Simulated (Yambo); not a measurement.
BSE-type run in Yambo on CsPbCl3 (space group R32, No. 155), at zero momentum.

Quantum ESPRESSO step (PBE, PseudoDojo standard norm-conserving files, scalar-relativistic):
```
&CONTROL
  calculation = 'nscf'
  pseudo_dir = './pseudo'
  outdir = './out'
/
&SYSTEM
  ibrav = 0
  nat = 5
  ntyp = 3
  ecutwfc = 62.5
  ecutrho = 250.0
  occupations = 'fixed'
  force_symmorphic = .true.
  nbnd = 94
/
&ELECTRONS
  conv_thr = 5e-09
  diago_full_acc = .true.
  diago_thr_init = 1e-08
/
ATOMIC_SPECIES
Cl 35.4500 Cl.upf
Cs 132.9055 Cs.upf
Pb 207.2000 Pb.upf
CELL_PARAMETERS angstrom
  3.962917037376   2.287991218305   3.260761106000
 -3.962917037376   2.287991218305   3.260761106000
  0.000000000000  -4.575982436610   3.260761106000
ATOMIC_POSITIONS crystal
Cl   0.500000000000   0.018453333200   0.981546666800
Cl   0.981546666800   0.500000000000   0.018453333200
Cl   0.018453333200   0.981546666800   0.500000000000
Cs   0.500000000000   0.500000000000   0.500000000000
Pb   0.000000000000   0.000000000000   0.000000000000
K_POINTS automatic
4 4 4 0 0 0
```

Yambo input:
```
rim_cut
optics
bse
bss
dipoles
RandQpts= 1000000
RandGvec= 1 Ry
FFTGvecs= 40 Ry
BSKmod= "HARTREE"
BSEmod= "resonant"
BSSmod= "hs"
BSENGexx= 15 Ry
% KfnQP_E
 1.484 | 1.0 | 1.0 |
%
% BSEQptR
 1 | 1 |
%
% BSEBands
 14 | 34 |
%
% BEnRange
 0.0 | 11.6 | eV
%
% BDmRange
 0.15 | 0.15 | eV
%
BEnSteps= 232
% BLongDir
 1.0 | 0.0 | 0.0 |
%
BSHayTrs= -0.02
BSSNEig= 24
WRbsWF
```

From the report:

The dimension is k points × valence × conduction bands = 64 × 9 × 12 = 6912.
```
  [SLEPC] Approach                          : Krylov-Schur
  [SLEPC] Number of requested eigenvalues   :  24
  [SLEPC] Number of eigenvalues        [NEV]:  24
   [K] Dimension                                    :   6912
   [K] Bands                                        :   14   34
   [K] Exchange res                                 : yes
   [K] Correlation res                              : no
   [K] W interaction is bare                        : no
   [K] RL vectors exchange                          :  1207
```

Bands and orbitals come from the standard potentials; the scissor and the G0W0 gaps come from a run at the same geometry on the stringent ones, which hold whole semicore shells in the valence.

Spin-orbit coupling is not included.

Geometry relaxed with PBEsol.

The structure is a Materials Project entry; no match was found in the copy of COD used, and its stability was not checked.
